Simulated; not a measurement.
A starting guess for BeTe:

```xyz
2
Lattice="3.0626 0.0000 0.0000 0.0000 3.0626 0.0000 0.0000 0.0000 3.0626" Properties=species:S:1:pos:R:3 pbc="T T T"
Be     0.0000     0.0000     0.0000
Te     1.5313     1.5313     1.5313
```

**Question.** What pressure does the unnamed program at the PBE level (PAW) find here?

**Answer.** 31.4 GPa.

**Question.** Cell and atoms are relaxed under the start's symmetry. What changes?

**Answer.** The volume grows by 31.7 % and the energy changes by -346 meV/atom; space group Pm-3m. Structure at the end of this first relaxation, on a coarse k-mesh:
```xyz
2
Lattice="3.3574 0.0000 0.0000 0.0000 3.3574 0.0000 0.0000 0.0000 3.3574" Properties=species:S:1:pos:R:3 pbc="T T T"
Be     0.0000     0.0000     0.0000
Te     1.6787     1.6787     1.6787
```

A made-up cell: these elements were put on the sites of a structure type; neither database checked (COD, Materials Project) lists it. COD files the formula under space group No. 216, so this cell is another polymorph or a model. Whether it is the stable phase at ambient conditions was not checked. The cell was relaxed with PBE under the symmetry of its start; whether a distortion lowers the energy is not shown. Spin–orbit coupling is left out wherever it is not named.

Potentials: the later of the program's two PAW sets.
